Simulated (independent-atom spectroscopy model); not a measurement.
## X-ray reflectivity of Pd / Si

Calculated: specular X-ray reflectivity by Parratt recursion with Névot-Croce roughness and Henke factors; no beam divergence or background; θ is the grazing angle of incidence, not 2θ. Photon energy 8047.8 eV; layers from the top.

```csv
layer,density (g/cm³),thickness (nm),roughness of its top (nm)
Pd,10.28,3.1,0.35
Si,2.33,substrate,0.96
```

```
θ (°)  log₁₀ R
  0.1    -0.02
 0.15    -0.04
  0.2    -0.06
 0.25    -0.28
  0.3    -0.45
 0.35    -0.60
  0.4    -0.75
 0.45    -0.88
  0.5    -1.02
 0.55    -1.15
  0.6    -1.29
 0.65    -1.42
  0.7    -1.56
 0.75    -1.70
  0.8    -1.85
 0.85    -1.99
  0.9    -2.14
 0.95    -2.30
    1    -2.45
 1.05    -2.61
  1.1    -2.77
 1.15    -2.92
  1.2    -3.07
 1.25    -3.21
  1.3    -3.33
 1.35    -3.44
  1.4    -3.53
 1.45    -3.61
  1.5    -3.67
 1.55    -3.73
  1.6    -3.78
 1.65    -3.83
  1.7    -3.89
 1.75    -3.94
  1.8    -4.00
 1.85    -4.05
  1.9    -4.11
 1.95    -4.18
    2    -4.24
 2.05    -4.30
  2.1    -4.37
 2.15    -4.44
  2.2    -4.50
 2.25    -4.57
  2.3    -4.64
 2.35    -4.70
  2.4    -4.77
 2.45    -4.83
  2.5    -4.89
 2.55    -4.96
  2.6    -5.02
 2.65    -5.08
  2.7    -5.14
 2.75    -5.21
  2.8    -5.27
 2.85    -5.33
  2.9    -5.39
 2.95    -5.45
    3    -5.51
 3.05    -5.57
```

The reflectivity stays below one half from 0.3° on. Away from its ends the grid shows no minima deeper than 0.02 in log₁₀ R, and log₁₀ R is -5.6 at 3.05°.
